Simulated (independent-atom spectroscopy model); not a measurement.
# KBaLaWO₆: ion backscattering

Material: KBaLaWO₆, density 6.027 g/cm³ (from a DFT-relaxed cell). Calculated for a thin film: kinematic factor at the mean atomic weight, Rutherford cross section in the laboratory frame with L'Ecuyer screening, area = atoms × cross section. Energy loss, isotope splitting and nuclear resonances are left out, resolution is ideal, and atoms about as light as the ion give no peak.

Conditions: 2 MeV ⁴He ions, scattering angle 170°.

| energy (keV) | assignment | relative intensity | kinematic factor | cross section (b/sr) |
| --- | --- | --- | --- | --- |
| 725 | O | 6.3 | 0.3625 | 0.0741 |
| 1330 | K | 6.5 | 0.6651 | 0.464 |
| 1781 | Ba | 57.5 | 0.8907 | 4.08 |
| 1784 | La | 59.6 | 0.8919 | 4.22 |
| 1834 | W | 100.0 | 0.9172 | 7.09 |

Question: How do the shares of the listed intensity compare with the atomic fractions?

Answer: W: 43.5 % of the intensity, 10.0 % of the atoms; La: 25.9 % of the intensity, 10.0 % of the atoms; Ba: 25.0 % of the intensity, 10.0 % of the atoms; K: 2.8 % of the intensity, 10.0 % of the atoms; O: 2.7 % of the intensity, 60.0 % of the atoms. The Rutherford cross section grows roughly as Z².
